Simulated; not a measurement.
## SnTeAu, settings compared

Launch command:

```bash
dft run input.yaml --threads 1 --pin off --max-ram 2560MiB --backend cpu --events-out ev --progress --plain --runs-dir out
```

The input file (plane waves):

```yaml
crystal:
  lattice:
    - [4.777704, 0.0, 0.0]
    - [-2.388852, 4.137615, 0.0]
    - [0.0, 0.0, 7.851674]
  atoms:
    - { symbol: Te, position: [0.0, 0.0, 0.9628] }
    - { symbol: Te, position: [0.0, 0.0, 0.4628] }
    - { symbol: Au, position: [0.3333, 0.6667, 0.25] }
    - { symbol: Au, position: [0.6666, 0.3333, 0.75] }
    - { symbol: Sn, position: [0.3333, 0.6667, 0.6705] }
    - { symbol: Sn, position: [0.6666, 0.3333, 0.1705] }
  symmetry: { tolerance: 0.0003 }
kpoints:
  mp_grid: { grid: [4, 4, 3], shift: [0, 0, 0] }
magnetization:
  spin_polarized: false
scf:
  occupations: { method: fermi_dirac }
hamiltonian:
  pseudopotentials: { kind: paw }
  xc: pbe
basis:
  ecutwfc: 420
output:
  forces: true
  stress: true
  eigenvalues: true
```

Origin of the cell: a known structure type with other elements, at an estimated volume, so it need not be a known compound.

The smearing width isn't typed, so it takes its default of 0.1 eV.

Output of this run (shortened):

```
SCF iter   1: F=—  HF=-52306.754683 eV  Δρ=2.73e-3  dr2=1.64e-2  defer=5
SCF iter   2: F=—  HF=-52306.752601 eV  Δρ=1.71e-3  dr2=7.31e-3  defer=6
SCF iter   3: F=—  HF=-52306.750725 eV  Δρ=3.29e-4  dr2=2.87e-4  defer=6
SCF iter   4: F=—  HF=-52306.750705 eV  Δρ=1.82e-4  dr2=7.53e-5  defer=6
SCF iter   5: F=—  HF=-52306.750704 eV  Δρ=4.46e-5  dr2=5.57e-6  defer=6
SCF iter   6: F=—  HF=-52306.750704 eV  Δρ=1.91e-5  dr2=8.32e-7  defer=6
SCF iter   7: F=—  HF=-52306.750704 eV  Δρ=7.39e-6  dr2=1.41e-7  defer=6
SCF iter   8: F=-52306.750704 eV  HF=-52306.750704 eV  Δρ=2.84e-6  dr2=2.25e-8
SCF 1 converged in 8 iterations: F = -52306.750704 eV  dr2 = 2.25e-8
SCF converged after 8 iterations
Free energy (F): -52306.750704 eV
Harris-Foulkes:  -52306.750704 eV  (|F-HF|=4.83e-9)
Internal energy: -52306.637662 eV  (E = F + TS)
E sigma→0 (E₀):  -52306.694183 eV
Entropy (-TS):   -0.113042 eV (-18.840 meV/atom)
Fermi energy:    12.249034 eV
--- Per-component energies (eV) ---
  E_band       = -1279.919785
  E_kinetic    = 1942.981969
  E_local      = -8563.433403  (includes V_loc(G=0)·N_el)
  E_nonlocal   = -539.118896
  E_hartree    = 4509.793625
  E_xc         = -1470.298492
  E_vxc        = -951.012506  (∫ρ·V_xc dr)
  E_paw        = -37007.353464  (= ΣΔE_a)
  E_vpaw       = -2188.919291  (= ΣTr[D̂ρ^β])
  E_aug_tail   = 0.002485  (compensation charges beyond the density's cutoff)
  E_ewald      = -11179.211484
  E_smearing   = -0.113042  (= −TS)
  Σ components = -52306.750704   (vs F -52306.750704, Δ=0.00e0)
--- Forces (eV/Å), atoms counted from 1 ---
  atom   1  Te     0.000000    -0.000000    -0.402546
  atom   2  Te     0.000000     0.000000    -0.402546
  atom   3  Au     0.000000    -0.000000     0.483006
  atom   4  Au    -0.000000     0.000000     0.483006
  atom   5  Sn     0.000000    -0.000000    -0.080495
  atom   6  Sn     0.000000     0.000000    -0.080495
  max |Σ_I F_I| component: 6.97e-5 eV/Å
--- Stress (GPa, compression-positive) ---
        0.104414       0.000000       0.000000
        0.000000       0.104414      -0.000000
       -0.000000       0.000000       4.255440
  P = ⅓ Tr σ = 1.4881 GPa (14.881 kbar)
```

The same input was run again with these changes:

1. `scf.lower_state_search` default → light
2. `scf.lower_state_search` default → standard; `scf.occupations.method` fermi_dirac → tetrahedron; `scf.eigensolver.kind` default → davidson; `basis.precision` default → f64
3. `scf.eigensolver.kind` default → davidson
4. `scf.occupations` misspelt as Occupations; `scf.max_iter` default → 80

```json
{"run": "base", "end": "converged", "SCF iterations": "8", "P (GPa)": "1.49", "max force component (eV/Å)": "0.483", "moment (μB)": "–", "ΔE(σ→0) (meV/atom)": "0"}
{"run": "1", "end": "converged", "SCF iterations": "8", "P (GPa)": "1.49", "max force component (eV/Å)": "0.483", "moment (μB)": "–", "ΔE(σ→0) (meV/atom)": "0.00"}
{"run": "2", "end": "converged", "SCF iterations": "8", "P (GPa)": "1.62", "max force component (eV/Å)": "0.527", "moment (μB)": "–", "ΔE(σ→0) (meV/atom)": "2.91"}
{"run": "3", "end": "converged", "SCF iterations": "7", "P (GPa)": "1.49", "max force component (eV/Å)": "0.483", "moment (μB)": "–", "ΔE(σ→0) (meV/atom)": "0.00"}
{"run": "4", "end": "input refused", "SCF iterations": "0", "P (GPa)": "–", "max force component (eV/Å)": "–", "moment (μB)": "–", "ΔE(σ→0) (meV/atom)": "–"}
```

Energies are compared only where functional, datasets, charge and starting cell are the same.

Caveats of the base run: no spin-orbit coupling, though heavy elements are present; the k mesh is coarse if the cell is a metal.

Run 2: forces and stress under tetrahedra may miss the slope of the energy.

The base run took 7.1 s on 1 thread of Intel(R) Xeon(R) Platinum 8375C CPU @ 2.90GHz (Ice Lake), on a shared host, peak memory 0.45 GiB, from the program's own first density.
